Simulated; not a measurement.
SiRu2:
Space group P4/nmm, origin choice 1 (No. 129); a = b = 3.712 Å, c = 5.914 Å, α = β = γ = 90.00°

| atom | site | symmetry | x | y | z |
|---|---|---|---|---|---|
| Ru | 2a | -4m2 | 0.0000 | 0.0000 | 0.0000 |
| Ru | 2c | 4mm | 0.5000 | 0.0000 | 0.3352 |
| Si | 2c | 4mm | 0.0000 | 0.5000 | 0.2738 |

Relaxed with PBEsol.

Q: Decompose the optical modes at the zone centre into irreducible representations, and say which are infrared and Raman allowed.

A: Point group 4/mmm: Γ_opt = 2A1g + 2A2u + B1g + 3Eg + 2Eu. Infrared: A2u, Eu. Raman: A1g, B1g, Eg.

Q: Assign frequencies (DFPT, PBEsol in a plane-wave PAW code).

A: Eg 146, Eu 159, B1g 167, Eg 180, A1g 198, A2u 230, Eu 280, Eg 316, A2u 436, A1g 446 cm⁻¹.

Subscripts of B labels follow the axes of the standard setting.

A made-up cell: these elements were put on the sites of a structure type; neither database checked (COD, Materials Project) lists it. Whether it is the stable phase at ambient conditions was not checked. Symmetry was held in the PBEsol relaxation; of distortions, only those at the zone centre were tested. The run is not spin-polarised. As this level gives no gap, phonon frequencies hold no LO–TO term and depend on the k-mesh and smearing (Fermi–Dirac, 0.1 eV here).

Potentials: the earlier of the program's two PAW sets. The files were generated under PBE; for other functionals the program regenerates the frozen cores, and for LDA and PBEsol the local potential too.
